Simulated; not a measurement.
Molecular dynamics on a 2×2×2 supercell (32 atoms) of CaGaSiH (P3m1), relaxed with r2SCAN. Forces come from PBEsol: constant energy and volume (NVE), velocities drawn at 1700 K, steps of 1 fs. Spin polarisation is off, nuclei are classical, and the run is far too short for thermal averages.

```yaml
crystal:
  lattice:
    - [8.135954586, 0.0, 0.0]
    - [-4.067977293, 7.0459433555, 0.0]
    - [0.0, 0.0, 9.5017182747]
  atoms:
    - { symbol: Ca, position: [0.1666666667, 0.3333333333, -0.000132136] }
    - { symbol: Ga, position: [0.0, 0.0, 0.2784865034] }
    - { symbol: Si, position: [0.3333333333, 0.1666666667, 0.2187567339] }
    - { symbol: H, position: [0.0, 0.0, 0.4606388987] }
    - { symbol: Ca, position: [0.1666666667, 0.3333333333, 0.499867864] }
    - { symbol: Ga, position: [0.0, 0.0, 0.7784865034] }
    - { symbol: Si, position: [0.3333333333, 0.1666666667, 0.7187567339] }
    - { symbol: H, position: [0.0, 0.0, 0.9606388987] }
    - { symbol: Ca, position: [0.1666666667, 0.8333333333, -0.000132136] }
    - { symbol: Ga, position: [0.0, 0.5, 0.2784865034] }
    - { symbol: Si, position: [0.3333333333, 0.6666666667, 0.2187567339] }
    - { symbol: H, position: [0.0, 0.5, 0.4606388987] }
    - { symbol: Ca, position: [0.1666666667, 0.8333333333, 0.499867864] }
    - { symbol: Ga, position: [0.0, 0.5, 0.7784865034] }
    - { symbol: Si, position: [0.3333333333, 0.6666666667, 0.7187567339] }
    - { symbol: H, position: [0.0, 0.5, 0.9606388987] }
    - { symbol: Ca, position: [0.6666666667, 0.3333333333, -0.000132136] }
    - { symbol: Ga, position: [0.5, 0.0, 0.2784865034] }
    - { symbol: Si, position: [0.8333333333, 0.1666666667, 0.2187567339] }
    - { symbol: H, position: [0.5, 0.0, 0.4606388987] }
    - { symbol: Ca, position: [0.6666666667, 0.3333333333, 0.499867864] }
    - { symbol: Ga, position: [0.5, 0.0, 0.7784865034] }
    - { symbol: Si, position: [0.8333333333, 0.1666666667, 0.7187567339] }
    - { symbol: H, position: [0.5, 0.0, 0.9606388987] }
    - { symbol: Ca, position: [0.6666666667, 0.8333333333, -0.000132136] }
    - { symbol: Ga, position: [0.5, 0.5, 0.2784865034] }
    - { symbol: Si, position: [0.8333333333, 0.6666666667, 0.2187567339] }
    - { symbol: H, position: [0.5, 0.5, 0.4606388987] }
    - { symbol: Ca, position: [0.6666666667, 0.8333333333, 0.499867864] }
    - { symbol: Ga, position: [0.5, 0.5, 0.7784865034] }
    - { symbol: Si, position: [0.8333333333, 0.6666666667, 0.7187567339] }
    - { symbol: H, position: [0.5, 0.5, 0.9606388987] }
kpoints:
  mp_grid: { grid: [3, 3, 2] }
hamiltonian:
  xc: pbesol
scf:
  occupations: { method: fermi_dirac, width: 0.146 }
md:
  ensemble: nve
  temperature: 1700
  timestep: 1.0
  n_steps: 40
  initial_velocities: maxwell_boltzmann
  seed: 6888
```

Command: `dft run input.yaml --threads 4 --pin off --max-ram 3686MiB --backend cpu --events-out ev --progress --plain --runs-dir out`. It ended after 7.6 min on 4 threads of Arm Neoverse V1, with other jobs on the host, load about 0.6 per core; peak host memory 2.4 GiB.

```csv
step,t (fs),T (K),free energy F from step 0 (meV/atom),kinetic energy (meV/atom),largest force (eV/Å)
0,0,1700,0.0,212.9,0.16
1,1,1675,3.2,209.8,0.54
2,2,1615,10.8,202.2,0.93
3,3,1528,21.8,191.4,1.24
4,4,1426,34.6,178.6,1.43
5,5,1318,48.2,165.0,1.50
6,6,1209,61.8,151.5,1.55
7,7,1107,74.7,138.7,1.65
8,8,1018,85.9,127.5,1.80
9,9,948,94.7,118.7,1.91
10,10,901,100.6,112.8,1.90
11,11,877,103.5,109.9,1.76
12,12,871,104.2,109.1,1.53
13,13,875,103.7,109.6,1.62
14,14,881,102.9,110.3,1.71
15,15,883,102.6,110.6,1.80
16,16,879,103.1,110.1,1.87
17,17,870,104.3,109.0,1.95
18,18,860,105.6,107.7,2.01
```

The temperature goes from 1700 K to 860 K in 18 fs. The atoms start on their lattice sites with kinetic energy alone, so much of it first passes into potential energy. The conserved energy stays within 0.55 meV an atom. The job's limit cut the run after 18 of 40 steps.

Positions (Å) and forces (eV/Å) at step 18:
```
Ca   0.063   2.343   0.012     0.927  -0.101   0.478
Ga   0.011  -0.006   2.641    -0.517  -0.247  -0.708
Si   2.075   1.043   2.048     0.117  -0.331  -1.023
H    0.289   0.294   4.276    -0.272  -0.946   0.361
Ca  -0.118   2.275   4.732     0.677   0.590   0.193
Ga  -0.006   0.122   7.354     0.532  -0.598  -0.141
Si   2.003   1.338   6.769     0.785  -0.680   0.159
H    0.395   0.196   9.031    -0.693  -0.141   0.211
Ca  -2.113   5.781  -0.060     0.498   0.283   0.089
Ga  -2.130   3.508   2.720     1.025  -0.786   0.247
Si  -0.112   4.616   2.040     0.799   0.260   0.429
H   -2.006   2.758   4.379    -0.876   1.068  -0.273
Ca  -2.025   5.812   4.717     0.259   0.363   0.333
Ga  -1.984   3.467   7.539     0.549  -0.396  -0.525
Si   0.089   4.729   6.916    -1.162  -0.090  -0.778
H   -1.835   2.743   9.145    -1.122   0.814  -0.274
Ca   3.995   2.359   0.010     0.032  -0.273   0.002
Ga   4.114  -0.008   2.701    -0.739  -0.820  -0.167
Si   5.971   1.196   2.028     1.410  -0.492  -0.302
H    4.067  -0.027   4.443    -0.018  -0.022   0.060
Ca   3.957   2.406   4.675     0.310  -0.386   0.405
Ga   4.156   0.111   7.405    -1.402  -0.750   0.196
Si   6.084   1.124   6.671     0.417   0.739   0.161
H    4.139  -0.771   8.967    -0.196   0.872   0.038
Ca   2.137   5.911  -0.058    -0.006  -0.017   0.235
Ga   2.087   3.399   2.560    -1.842  -0.097   0.179
Si   4.040   4.486   2.082     0.051   1.998   0.246
H    1.912   2.599   4.077     0.145   0.806   0.123
Ca   2.033   6.018   4.692    -0.055  -0.529   0.144
Ga   2.024   3.626   7.483     0.873  -0.236  -0.157
Si   4.186   4.703   6.914    -0.508   0.191   0.110
H    2.069   3.598   9.255     0.000  -0.047  -0.050
```
